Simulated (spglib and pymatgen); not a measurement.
Space group I4/mmm (No. 139); a = b = 4.448 Å, c = 10.622 Å, α = β = γ = 90.00°

| atom | site | symmetry | x | y | z |
|---|---|---|---|---|---|
| Sr | 2a | 4/mmm | 0.0000 | 0.0000 | 0.0000 |
| Ga | 4e | 4mm | 0.0000 | 0.0000 | 0.3817 |
| Ga | 4d | -4m2 | 0.0000 | 0.5000 | 0.2500 |

All Ga atoms are moved by 0.15 Å along [010], the rest is kept.

Q: Which space group has the crystal after this change?

A: Orthorhombic, point group mm2 (order 4, from 16), Pearson symbol oI10. Geometry alone; nothing is said of energy. Sites in one of the equivalent settings:

Space group Imm2 (No. 44); a = c = 4.4483 Å, b = 10.6223 Å, α = β = γ = 90.00°

```tsv
atom	site	symmetry	x	y	z
Sr	2a	mm2	0.0000	0.0000	0.0000
Ga	4d	m..	0.0000	0.3817	0.0337
Ga	4d	m..	0.0000	0.2500	0.5337
```

Coordinates from mp-1827 of the Materials Project (computed, not measured). By spglib and pymatgen, symprec 0.01 Å.
